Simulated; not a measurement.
Crystals of one structure type (rock salt), relaxed and computed with an electronic-structure code at the LDA level (PAW).

| crystal | a (Å) | gap (eV) | ε∞ | K_Hill (GPa) | ε0 | ΔH_f (eV/atom) |
|---|---|---|---|---|---|---|
| LiCl | 4.964 | 6.48 | 3.18 | 40.9 | 10.4 | -1.89 |
| NaCl | 5.464 | 5.07 | 2.67 | 32.1 | 5.47 | -1.83 |
| KCl | 6.076 | 5.11 | 2.51 | 24.3 | 4.74 | -1.99 |
| RbCl | 6.378 | 4.85 | 2.52 | 21.8 | 4.86 | -1.97 |
| AgCl | 5.354 | 0.63 | 5.86 | 69.5 | 11.6 | -0.36 |

All cells were relaxed under the symmetry of their starts (and spin orders); stability against distortions was not tested throughout. Rows with no word on spin ran without spin polarisation. Spin–orbit coupling is left out wherever it is not named.

Potentials: the later of the program's two PAW sets.

Formation energies count from the lowest solids of the elements computed at the same level, not from gases.
